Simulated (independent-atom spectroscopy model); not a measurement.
# X-ray reflectivity of Ga₂O₃ / LiNbO₃ / Hf / CeO₂ / SiO₂

Simulated: specular X-ray reflectivity by Parratt recursion with Névot-Croce roughness and Henke factors; no beam divergence or background; θ is the grazing angle of incidence, not 2θ. Photon energy 6930.3 eV; layers from the top.

```
 layer  density (g/cm³)  thickness (nm)  roughness of its top (nm)
 Ga₂O₃             5.87            4.43                       0.77
LiNbO₃             4.06            20.4                       0.14
    Hf            11.77            1.97                       0.66
  CeO₂             6.49              16                       0.66
  SiO₂              2.2       substrate                        0.2
```

(θ (°), log₁₀ R): (0.080, -0.01), (0.110, -0.01), (0.140, -0.01), (0.170, -0.01), (0.200, -0.02), (0.230, -0.02), (0.260, -0.03), (0.290, -0.05), (0.320, -0.09), (0.350, -0.38), (0.380, -0.56), (0.410, -0.37), (0.440, -0.81), (0.470, -1.82), (0.500, -1.52), (0.530, -0.92), (0.560, -0.87), (0.590, -1.23), (0.620, -2.40), (0.650, -2.29), (0.680, -1.84), (0.710, -1.59), (0.740, -1.47), (0.770, -1.62), (0.800, -2.23), (0.830, -2.86), (0.860, -2.16), (0.890, -2.06), (0.920, -2.20), (0.950, -2.34), (0.980, -2.54), (1.010, -2.91), (1.040, -2.78), (1.070, -2.44), (1.100, -2.41), (1.130, -2.66), (1.160, -3.17), (1.190, -3.75), (1.220, -3.70), (1.250, -3.26)

The reflectivity stays below one half from 0.35° on. Away from its ends the grid shows 6 minima deeper than 0.02 in log₁₀ R, and log₁₀ R is -3.3 at 1.25°. Above the critical angle this step would barely resolve the fastest fringes.
